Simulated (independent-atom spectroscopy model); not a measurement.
Angle-resolved photoemission from 1.5 nm SiO₂ on SrTiO₃

Simulated: angle-resolved photoelectron peak ratio of a uniform film on a substrate, with effective attenuation lengths from TPP-2M inelastic mean free paths (nominal band gaps) corrected for elastic scattering by the single-scattering albedo, Dirac-Hartree-Slater cross sections, magic-angle geometry in the dipole approximation. Angles are from the surface normal. Film SiO₂ (2.16 g/cm³) on SrTiO₃ (5.12 g/cm³), photon energy 1253.6 eV, peaks Si 2s (film) and Ti 2p3/2 (substrate).

Attenuation lengths: 2.95 nm for the film peak in the film, 2.24 nm for the substrate peak in the film and 1.37 nm in the substrate.

The ratio is R = R∞·[1 − exp(−d/(L_f cos θ))]/exp(−d/(L_s cos θ)), with L_f and L_s the first two lengths and R∞ = 0.4703 the ratio of the bulk signals, which holds the third.

```csv
emission angle (°),film/substrate ratio
0,0.366
10,0.374
20,0.400
30,0.452
40,0.546
45,0.620
50,0.727
55,0.886
```
